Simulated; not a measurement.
# CrGe, first-principles data

CrGe:
```xyz
4
Lattice="4.2490 0.0000 0.0000 0.0000 4.2490 0.0000 0.0000 0.0000 2.8916" Properties=species:S:1:pos:R:3 pbc="T T T"
Cr     0.0000     0.0000     0.0000
Ge     2.1245     0.0000     1.4458
Cr     2.1245     2.1245     0.0000
Ge     0.0000     2.1245     1.4458
```
The run is spin-polarised; directions of the spins, atom by atom: ↑ 0 ↓ 0.

Space group P4/mmm (No. 123), nearly CsCl type; conventional cell a = 3.0045 Å, b = 3.0045 Å, c = 2.8916 Å, α = 90.00°, β = 90.00°, γ = 90.00°.

Method: the unnamed program at the PBEsol level (PAW). Structure relaxed to zero pressure with the same functional. Other levels are named where they apply.

**Cell and energy**

```
Quantity                                                     Result
-----------------------------------------------------  ------------
Volume per atom                                            13.05 Å³
Density                                                  7.93 g/cm³
Formation energy from the elements (no fitted shifts)  0.17 eV/atom
```

**Electronic structure**

```
Item                                                                        Value
------------------------------------  -------------------------------------------
Electronic character                                            metallic (no gap)
Density of states at the Fermi level  1.0 states/eV per atom (mean over ±0.08 eV)
```

**Magnetism**

```
Item                        Value
--------------  -----------------
Magnetic order  antiferromagnetic
Net moment       0.00 μB per atom
```

The cell is a constructed one: a structure type filled with these elements; neither database checked (COD, Materials Project) lists it. Its positive formation energy puts it above the separate elements at this level, so it is not the stable phase here. The cell lies within 0.15 Å of space group Pm-3m (CsCl type), so the lower symmetry may be a remainder of the relaxation or due to the spin order. Symmetry was held in the PBEsol relaxation, as lowered by the spin order; whether a distortion lowers the energy is not shown. Magnetic state: antiferromagnetic, chosen from 4 collinear starts compared on coarse meshes (ties went to the first, and starts can fall back to one state), not a proven ground state. The program gave a warning on the electronic state, which may not be the lowest. Point labels and valley counts follow the cell and symmetry of the run, lower than the named group. The references are bcc Cr, run without spin polarisation, and diamond-type Ge. Spin–orbit coupling is left out wherever it is not named.

Potentials: the later of the program's two PAW sets.
